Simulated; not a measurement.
Ti2N:
```yaml
crystal:
  lattice:
    - [4.95281, 0.00000, 0.00000]
    - [0.00000, 4.95281, 0.00000]
    - [0.00000, 0.00000, 3.03346]
  atoms:
    - { symbol: Ti, position: [0.29709, 0.29709, 0.00000] }
    - { symbol: Ti, position: [0.20291, 0.79709, 0.50000] }
    - { symbol: Ti, position: [0.70291, 0.70291, 0.00000] }
    - { symbol: Ti, position: [0.79709, 0.20291, 0.50000] }
    - { symbol: N, position: [0.00000, 0.00000, 0.00000] }
    - { symbol: N, position: [0.50000, 0.50000, 0.50000] }
```

Relaxed with PBE. Special points in fractions of this cell's reciprocal vectors: Γ (0.000, 0.000, 0.000); X (0.000, 0.500, 0.000); M (0.500, 0.500, 0.000); Z (0.000, 0.000, 0.500); R (0.000, 0.500, 0.500); A (0.500, 0.500, 0.500).

Task: List the band energies nearest the Fermi level at these points for PBE in a plane-wave PAW code.

Result: In eV from the Fermi level; about four levels below and three above (degenerate sets whole), none deeper than 8.9 eV; points with the same levels are listed once.

| k | below | above |
|---|---|---|
| Γ | -3.68 -3.31 -1.82 -0.33 | 0.42 0.53 0.90 0.90 |
| X | -1.94 -1.94 -0.86 -0.86 | 1.07 1.07 1.20 1.20 |
| M | -1.38 -1.38 -0.98 -0.98 | 0.95 0.95 1.03 1.03 |
| Z | -1.15 -1.15 -1.14 -1.14 | 1.70 1.70 2.16 2.16 |
| R | -1.12 -1.12 -0.72 -0.72 | 1.34 1.34 2.34 2.34 |
| A | -0.75 -0.75 -0.70 -0.70 | 0.86 0.86 2.16 2.16 |

Space group P4_2/mnm (anti-rutile). The workflow started from an entry of the Crystallography Open Database (COD), which files this formula under 2 space groups. Its standing as an ambient phase is unchecked. The PBE relaxation kept the symmetry of its start; its stability against distortions is not shown here. The run is not spin-polarised.

Potentials: the later of the program's two PAW sets.
